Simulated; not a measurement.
ZnGaNO:
Space group Pna2₁ (No. 33); a = 5.6649 Å, b = 6.5145 Å, c = 5.2623 Å, α = β = γ = 90.00°

| atom | site | symmetry | x | y | z |
|---|---|---|---|---|---|
| Zn | 4a | 1 | 0.0755 | 0.6143 | 0.0109 |
| Ga | 4a | 1 | 0.0821 | 0.1344 | 0.9943 |
| O | 4a | 1 | 0.0705 | 0.1141 | 0.3668 |
| N | 4a | 1 | 0.0973 | 0.6329 | 0.3880 |

Relaxed at zero pressure with the unnamed program at the PBE level (PAW).

The volume is lowered by 6 % and shape and atoms relax at that volume. What pressure results, and how do the axes share the change?

10.1 GPa; a -1.9 %, b -2.2 %, c -2.0 %; the energy rises by 22 meV/atom.

The gap sampled on the k-mesh is 1.14 eV before. And after?

1.37 eV.

Give the new structure.


Space group Pna2₁ (No. 33); a = 5.5550 Å, b = 6.3742 Å, c = 5.1555 Å, α = β = γ = 90.00°

```
atom  site  symmetry       x       y       z
----  ----  --------  ------  ------  ------
Zn      4a         1  0.0774  0.6154  0.0090
Ga      4a         1  0.0814  0.1346  0.9951
O       4a         1  0.0719  0.1154  0.3687
N       4a         1  0.0979  0.6317  0.3872
```

The phase is kept; no other phase was compared at this pressure.

Space group Pna2_1. The start of the workflow was typed in or built on a structure type; neither database checked (COD, Materials Project) lists it. Whether it is the stable phase at ambient conditions was not checked. The cell was relaxed with PBE under the symmetry of its start; whether a distortion lowers the energy is not shown. Scalar-relativistic: spin–orbit coupling is off unless named, which matters more the heavier the elements.

Potentials: the earlier of the program's two PAW sets.
